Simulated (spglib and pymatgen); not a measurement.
```
CELL_PARAMETERS angstrom
      0.00000     3.28799     3.28799
      3.28799     0.00000     3.28799
      3.28799     3.28799     0.00000
ATOMIC_POSITIONS crystal
  In 0.75000 0.75000 0.75000
  In 0.25000 0.25000 0.25000
  Au 0.00000 0.00000 0.00000
```

Problem. Give the reciprocal lattice vectors (with 2π) and the volume of the Brillouin zone.

Solution. rows in 1/Å:
```
-0.9555   0.9555   0.9555
 0.9555  -0.9555   0.9555
 0.9555   0.9555  -0.9555
```

Zone volume 3.489 Å⁻³.

Problem. Reduce the Γ-centred 10×10×10 Monkhorst–Pack mesh by symmetry and time reversal: how many points are left?

Solution. 47 of 1000.

Structure: Materials Project mp-22154, relaxed with DFT. By spglib and pymatgen, symprec 0.01 Å.
